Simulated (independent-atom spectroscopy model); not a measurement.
X-ray reflectivity of B₄C / Al₂O₃

Model calculation of the specular X-ray reflectivity by Parratt recursion with Névot-Croce roughness and Henke factors; no beam divergence or background; θ is the grazing angle of incidence, not 2θ. Photon energy 17479.3 eV; layers from the top.

```
layer  density (g/cm³)  thickness (nm)  roughness of its top (nm)
  B₄C              2.3              21                       0.94
Al₂O₃             3.95       substrate                       0.67
```

(θ (°), log₁₀ R): (0.070, 0.00), (0.090, 0.00), (0.110, 0.00), (0.130, -0.02), (0.150, -1.04), (0.170, -2.52), (0.190, -2.18), (0.210, -1.94), (0.230, -2.23), (0.250, -3.16), (0.270, -3.55), (0.290, -2.84), (0.310, -2.86), (0.330, -3.32), (0.350, -5.09), (0.370, -3.81), (0.390, -3.48), (0.410, -3.63), (0.430, -4.26), (0.450, -5.38), (0.470, -4.26), (0.490, -4.10), (0.510, -4.34), (0.530, -5.12), (0.550, -5.37), (0.570, -4.75), (0.590, -4.70), (0.610, -5.03), (0.630, -5.81), (0.650, -5.64), (0.670, -5.27), (0.690, -5.31), (0.710, -5.69), (0.730, -6.27), (0.750, -6.01), (0.770, -5.81), (0.790, -5.92), (0.810, -6.30), (0.830, -6.65), (0.850, -6.46)

The reflectivity stays below one half from 0.15° on. Away from its ends the grid shows 8 minima deeper than 0.02 in log₁₀ R, and log₁₀ R is -6.5 at 0.85°.
